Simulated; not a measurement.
Ge2Sb2Te5 in space group P-3m1 (No. 164; Pearson symbol hP9), the unnamed program at the PBE+D3(BJ) level (PAW), all energies at zero smearing, with the estimated change up to a 700 eV cutoff added, with one set of potentials and settings (totals compare only within such a set). Cell of 9 atoms (2 Ge, 2 Sb, 5 Te): -56464.142 eV.

| element | reference phase | E (eV/atom) |
|---|---|---|
| Ge | Fd-3m, 2 atoms in the cell | -4295.2765 |
| Sb | R-3m, 2 atoms in the cell | -6485.0389 |
| Te | P3_221, 3 atoms in the cell | -6980.4930 |

Formation energy per atom, worked out: (-56464.142 − 2×(-4295.2765) − 2×(-6485.0389) − 5×(-6980.4930))/9 = -0.116 eV/atom (-11 kJ per mol of atoms), at 0 K, without zero-point energy or fitted corrections.

Symmetry was held in the PBE+D3(BJ) relaxation. The references are the lowest solids computed at this level, not always the standard phases. Spin–orbit coupling is left out wherever it is not named.

Potentials: the earlier of the program's two PAW sets.
